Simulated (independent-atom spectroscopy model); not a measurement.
Calculated for a thin film: kinematic factor at the mean atomic weight, Rutherford cross section in the laboratory frame with L'Ecuyer screening, area = atoms × cross section. Energy loss, isotope splitting and nuclear resonances are left out, resolution is ideal, and atoms about as light as the ion give no peak. Conditions: 2 MeV ⁴He ions, scattering angle 150°.

Q: Every element of the compound shows at least one peak. Which elements are present, and in what ratio?

```tsv
energy (keV)	relative intensity
169	0.36
770	11.6
900	9.1
1523	100.0
```

In this model the signal per atom, relative to the largest, is 0.00710 for the peak at 169, 0.0926 for the peak at 770, 0.121 for the peak at 900, 1.00 for the peak at 1523.

A: Li₂Mn₄O₅F₃. Assignments: 169 Li, 770 O, 900 F, 1523 Mn. Intensity over signal per atom gives Li 0.36/0.00710 ≈ 50, O 11.6/0.0926 ≈ 120, F 9.1/0.121 ≈ 75, Mn 100.0/1.00 ≈ 100, in the ratio 2 : 5 : 3 : 4.
